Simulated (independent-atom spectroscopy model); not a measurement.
Calculated for a thin film: kinematic factor at the mean atomic weight, Rutherford cross section in the laboratory frame with L'Ecuyer screening, area = atoms × cross section. Energy loss, isotope splitting and nuclear resonances are left out, resolution is ideal, and atoms about as light as the ion give no peak. Conditions: 1.5 MeV ⁴He ions, scattering angle 150°.

Question: Every element of the compound shows at least one peak. Which elements are present, and in what ratio?

```
energy (keV)  relative intensity
         859                 3.4
        1147                 7.0
        1273               100.0
```

In this model the signal per atom, relative to the largest, is 0.103 for the peak at 859, 0.422 for the peak at 1147, 1.00 for the peak at 1273.

Answer: Zr₆Al₂Fe. Assignments: 859 Al, 1147 Fe, 1273 Zr. Intensity over signal per atom gives Al 3.4/0.103 ≈ 33, Fe 7.0/0.422 ≈ 17, Zr 100.0/1.00 ≈ 100, in the ratio 2 : 1 : 6.
